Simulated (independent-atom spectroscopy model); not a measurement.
Model calculation of the refractive index n = 1 − δ + i β from Henke atomic scattering factors, independent atoms; the tables cover 30 eV to 30 keV.

The intended calculation: Sr₂CoCl₂O₂, density 4.497 g/cm³, photon energy 12398.4 eV.

Q: The run returned δ = 5.452e-03 and β = 1.495e-04. What was wrong with the input?

A: The density was typed in kg/m³, 1000 times too large, and δ and β scale with it. The sound input gives δ = 5.452e-06 and β = 1.495e-07. The typed input was:

```yaml
formula: Sr2CoCl2O2
density: 4497   # g/cm3
photon_energy: 12398.4   # eV
```
